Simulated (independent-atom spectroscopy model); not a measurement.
# LaNi₅H₆: neutron scattering length density

Material: LaNi₅H₆, density 7.12 g/cm³ (from a DFT-relaxed cell). Calculated from tabulated bound coherent scattering lengths (real part) and cross sections, with absorption scaled as 1/v; nuclear scattering only.

Wavelength 1 Å, hydrogen as the natural mixture.

- Scattering length density: 3.65 × 10⁻⁶ Å⁻²
- Critical q: 0.0135 Å⁻¹
- Absorption coefficient: 0.182 cm⁻¹
- Incoherent coefficient: 4.97 cm⁻¹
- N × coherent cross section (no crystal structure): 0.837 cm⁻¹
- 1/e length, absorption and incoherent: 1.94 mm
- X-ray scattering length density at Cu Kα (rₑNΣf₁, Henke): 51.5 × 10⁻⁶ Å⁻²
